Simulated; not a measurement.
# RaSe in the WC-type structure

The computed numbers are results of PBEsol, scalar-relativistic (no spin polarisation) in a plane-wave PAW code at 600 eV, Γ-centred 6×6×6 mesh, 0.05 eV Gaussian smearing; PAW files: the program's generated set soft_2.

```xyz
2
Lattice="4.5759 0.0000 0.0000 -2.2880 3.9629 0.0000 0.0000 0.0000 4.1724" Properties=species:S:1:pos:R:3 pbc="T T T"
Ra    0.0000    0.0000    0.0000
Se    2.2880    1.3210    2.0862
```

This is a trial structure: the heavier alkaline earths' oxides and chalcogenides take the rock-salt structure.

The cell has space group P-6m2 (read at 0.01 Å). In it the stress is -0.04, -0.04, 0.08, 0.00, 0.00, 0.00 GPa, so the shape isn't fully relaxed, and the largest force component 0.000 eV/Å. Each change below starts from this cell, without further relaxation. Stress is in GPa, positive in compression, in the order xx, yy, zz, yz, xz, xy; energies are counted from the cell above.

Problem. What happens when atom 1 (Ra) is moved by 0.12 Å along z?

Solution. The energy changes by 15.1 meV per cell, and the force on it along the shift is -0.253 eV/Å (−F/u = 2.11 eV/Å²). Stress: 0.12, 0.12, 0.22, 0.00, 0.00, 0.00. The gap on the mesh goes from 1.61 eV to 1.70 eV.
```tsv
atom	Fx (eV/Å)	Fy	Fz
Ra1	0.000	0.000	-0.253
Se2	0.000	0.000	0.253
```
In a harmonic crystal the energy would rise by −½F·u = ½ × 2.11 × 0.12² eV = 15.2 meV, which matches.

Problem. What stress follows from an engineering strain of -2 % in yz, atoms carried along?

Solution. -0.03, -0.02, 0.10, 0.31, 0.00, 0.00 GPa; the energy changes by 1.5 meV per cell.
The change of the stress over the strain gives a clamped-atom stiffness of about 15.7 GPa for this component.
In a harmonic crystal the energy would rise by V(½Cε² − σ₀ε), with σ₀ the stress of the unstrained cell, = 1.5 meV, which matches.

Semilocal functionals underestimate band gaps, commonly by a third or more. Scalar-relativistic only: spin–orbit splittings of the heavy atoms' levels are missing.

Cost: 3 timed runs behind this (PBEsol single point; inputs of 2 atoms) took 6.1 to 20 s of wall time each, on 4 threads (processor not recorded). The program was a development build.
